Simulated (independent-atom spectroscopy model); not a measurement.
Simulated for a thin foil from relativistic binary-encounter-Bethe cross sections with tabulated yields, Coster-Kronig feeding and branching; no absorption or detector response. Only a fixed set of main lines is modelled (Kα, Kβ; from Sc Lℓ, Lη, Lα, Lβ1-4,6,15, Lγ1-3; from Gd Mα and Mβ, which are rough), and Siegbahn partners within 80 eV are merged at their weighted mean. Lines under 0.5 % are left out. Conditions: 80 keV beam, spectrum up to 40 keV.

Question: Every element of the compound shows at least one peak. Which elements are present, and in what ratio?

```csv
energy (keV),relative intensity
0.615,9.3
0.628,2.5
0.705,87.4
0.718,24.9
0.792,4.9
4.993,0.76
5.633,18.8
6.196,1.2
6.206,8.2
6.317,1.8
6.400,100.0
6.587,3.1
7.058,13.4
7.183,1.4
7.482,0.72
```

In this model the signal per atom, relative to the largest, is 1.00 for the peak at 6.400, 0.938 for the peak at 5.633.

Answer: SmFe₅. Assignments: 0.615 Fe Lℓ, 0.628 Fe Lη, 0.705 Fe Lα1,2, 0.718 Fe Lβ1, 0.792 Fe Lβ3,4, 4.993 Sm Lℓ, 5.633 Sm Lα1,2, 6.196 Sm Lβ4, 6.206 Sm Lβ1, 6.317 Sm Lβ3, 6.400 Fe Kα1,2, 6.587 Sm Lβ2,15, 7.058 Fe Kβ1,3, 7.183 Sm Lγ1, 7.482 Sm Lγ2,3. Intensity over signal per atom gives Fe 100.0/1.00 ≈ 100, Sm 18.8/0.938 ≈ 20, in the ratio 5 : 1.
